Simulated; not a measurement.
Question: Each is relaxed and computed with r²SCAN in a plane-wave PAW code. Which is the only metal?
(A) SiO2, I-42d (Pearson symbol tI60)
(B) SiW, CsCl type
(C) KF, CsCl type
(D) CdWO4, P2/c (Cd on 2f, W on 2e, O on 4g, O on 4g)

Answer: B, SiW, CsCl type. SiW: metal; SiO2: gap 6.49 eV (direct); CdWO4: gap 3.40 eV (indirect); KF: gap 7.72 eV (indirect). Constructed cells (a structure type filled with these elements, in neither database checked): SiW, CsCl type. Built on a structure type that need not be the filed one of that space group: SiO2, I-42d (Pearson symbol tI60). Not the usual ambient phase: SiO2, I-42d (Pearson symbol tI60); KF, CsCl type. Standing as an ambient phase not checked: CdWO4, P2/c (Cd on 2f, W on 2e, O on 4g, O on 4g). All cells were relaxed under the symmetry of their starts (and spin orders); stability against distortions was not tested throughout. Rows with no word on spin ran without spin polarisation. Spin–orbit coupling is left out wherever it is not named.

Potentials: the later of the program's two PAW sets.
